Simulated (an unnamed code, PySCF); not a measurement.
**HGa (SMILES [GaH]): values from several kinds of calculation**

```
quantity                                             value                                                           level  conditions
-------------------------------------------  -------------  --------------------------------------------------------------  ----------
dipole moment                                       0.20 D                                            HF/def2-TZVPD, PySCF         [1]
dipole moment                                       0.46 D                                           PBE/def2-TZVPD, PySCF         [2]
dipole moment                                       0.38 D                                          PBE0/def2-TZVPD, PySCF         [2]
dipole moment                                       0.41 D                                         ωB97X/def2-TZVPD, PySCF         [2]
highest occupied level                            -8.05 eV                                            HF/def2-TZVPD, PySCF         [1]
highest occupied level                            -4.99 eV                                           PBE/def2-TZVPD, PySCF         [2]
highest occupied level                            -5.94 eV                                          PBE0/def2-TZVPD, PySCF         [2]
highest occupied level                            -8.14 eV                                         ωB97X/def2-TZVPD, PySCF         [2]
highest occupied level                            -8.14 eV                                         ωB97X/def2-TZVPD, PySCF         [1]
mean static polarisability                      43.9 bohr³                                            HF/def2-TZVPD, PySCF         [1]
mean static polarisability                      41.7 bohr³                                           PBE/def2-TZVPD, PySCF         [2]
mean static polarisability                      41.7 bohr³                                          PBE0/def2-TZVPD, PySCF         [2]
mean static polarisability                      41.4 bohr³                                         ωB97X/def2-TZVPD, PySCF         [1]
mean static polarisability                      41.4 bohr³                                         ωB97X/def2-TZVPD, PySCF         [2]
orbital gap                                        8.97 eV                                            HF/def2-TZVPD, PySCF         [1]
orbital gap                                        2.50 eV                                           PBE/def2-TZVPD, PySCF         [2]
orbital gap                                        4.23 eV                                          PBE0/def2-TZVPD, PySCF         [2]
orbital gap                                        8.28 eV                                         ωB97X/def2-TZVPD, PySCF         [2]
orbital gap                                        8.28 eV                                         ωB97X/def2-TZVPD, PySCF         [1]
atomisation energy                           68.8 kcal/mol  CCSD(T)/CBS(cc-pVQZ,cc-pV5Z) + [FCI - CCSD(T)]/cc-pV5Z, unnamed        [3]
atomisation energy De                        68.8 kcal/mol                            CCSD(T)/CBS(cc-pVQZ,cc-pV5Z), unnamed        [4]
vertical ionisation energy (to the doublet)        8.36 eV                    CCSD(T)/CBS(aug-cc-pVTZ,aug-cc-pVQZ), unnamed        [4]
```

[1] gas phase, geometry B3LYP-D3(BJ)/def2-TZVPD. [2] gas phase, geometry PBE0-D3(BJ)/def2-TZVPD. [3] electronic, to ground-state atoms. No spin-orbit coupling. [4] geometry B3LYP-D3(BJ)/def2-TZVP (unnamed code). Frozen core, no spin-orbit coupling.

Read each number with its level of theory.
